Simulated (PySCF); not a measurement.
A molecule has these computed properties:

```
Property                                                                                           Result
---------------------------------------------------------------------------------------------  ----------
orbital gap (PBE0/def2-TZVP, PySCF; gas phase, geometry B3LYP-D3(BJ)/def2-SVP)                    7.09 eV
dipole moment (PBE0/def2-TZVP, PySCF; gas phase, geometry B3LYP-D3(BJ)/def2-SVP)                   1.98 D
dipole moment (PBE/def2-TZVP, PySCF; gas phase, geometry B3LYP-D3(BJ)/def2-SVP)                    1.87 D
orbital gap (PBE/def2-TZVP, PySCF; gas phase, geometry B3LYP-D3(BJ)/def2-SVP)                     4.90 eV
highest occupied level (PBE/def2-TZVP, PySCF; gas phase, geometry B3LYP-D3(BJ)/def2-SVP)         -5.62 eV
mean static polarisability (PBE/def2-TZVP, PySCF; gas phase, geometry B3LYP-D3(BJ)/def2-SVP)   71.8 bohr³
highest occupied level (PBE0/def2-TZVP, PySCF; gas phase, geometry B3LYP-D3(BJ)/def2-SVP)        -6.79 eV
mean static polarisability (PBE0/def2-TZVP, PySCF; gas phase, geometry B3LYP-D3(BJ)/def2-SVP)  69.4 bohr³
```

Task: To which candidate do these values belong?
A. C3H5ClOSi (SMILES Cl[Si@@H]1CC=CO1)
B. C3H6AlCl (SMILES C=[CH][Al]([CH3])[Cl])
C. C4H9NSi (SMILES C=C1[SiH2]N[C@H]1C)
D. C2H3AlFNO2 (SMILES C[O][Al]([F])[N]=C=O)

Result: A, C3H5ClOSi (SMILES Cl[Si@@H]1CC=CO1). The others differ: C4H9NSi (SMILES C=C1[SiH2]N[C@H]1C) has dipole moment 0.96 D (PBE/def2-TZVP, PySCF; gas phase, geometry ωB97X-D3(BJ)/def2-SVP) and orbital gap 4.02 eV (PBE/def2-TZVP, PySCF; gas phase, geometry ωB97X-D3(BJ)/def2-SVP); C3H6AlCl (SMILES C=[CH][Al]([CH3])[Cl]) has highest occupied level -6.69 eV (PBE/def2-TZVP, PySCF) and highest occupied level -7.99 eV (PBE0/def2-TZVP, PySCF); C2H3AlFNO2 (SMILES C[O][Al]([F])[N]=C=O) has highest occupied level -8.67 eV (PBE0/def2-TZVP, PySCF) and highest occupied level -7.14 eV (PBE/def2-TZVP, PySCF).
